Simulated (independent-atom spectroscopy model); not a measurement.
X-ray fluorescence of K₃ZnH₅

Material: K₃ZnH₅, density 2.012 g/cm³ (from a DFT-relaxed cell). Calculated with the Sherman equation for a thick sample under monochromatic light: primary fluorescence only, ideal detector. Only a fixed set of main lines is modelled (Kα, Kβ; from Sc Lℓ, Lη, Lα, Lβ1-4,6,15, Lγ1-3; from Gd Mα and Mβ, which are rough), and Siegbahn partners within 80 eV are merged at their weighted mean. Lines under 1 keV or 0.3 % are left out.

Input settings:

```yaml
task: "xrf"
elements: ["K", "Zn", "H"]
counts: [3, 1, 5]
density: 2.012   # g/cm^3
photon_energy: 17.479   # keV
incidence_angle: 60   # deg
take_off_angle: 40   # deg
```

Conditions: 17.479 keV photons, incidence 60°, take-off 40° from the surface.

| energy (keV) | assignment | relative intensity | depth (μm) |
| --- | --- | --- | --- |
| 3.313 | K Kα1,2 | 5.3 | 9.2 |
| 3.590 | K Kβ1,3 | 0.75 | 11 |
| 8.631 | Zn Kα1,2 | 100.0 | 28 |
| 9.572 | Zn Kβ1,3 | 17.2 | 36 |

The depth is the 1/e sampling depth of each line in this geometry.

Q: How do the shares of the listed intensity compare with the atomic fractions?

A: Zn: 95.1 % of the intensity, 11.1 % of the atoms; K: 4.9 % of the intensity, 33.3 % of the atoms. Excitation, fluorescence yield and absorption in the matrix differ from line to line. No peak is listed for H (not excited, outside the range or under the cut).
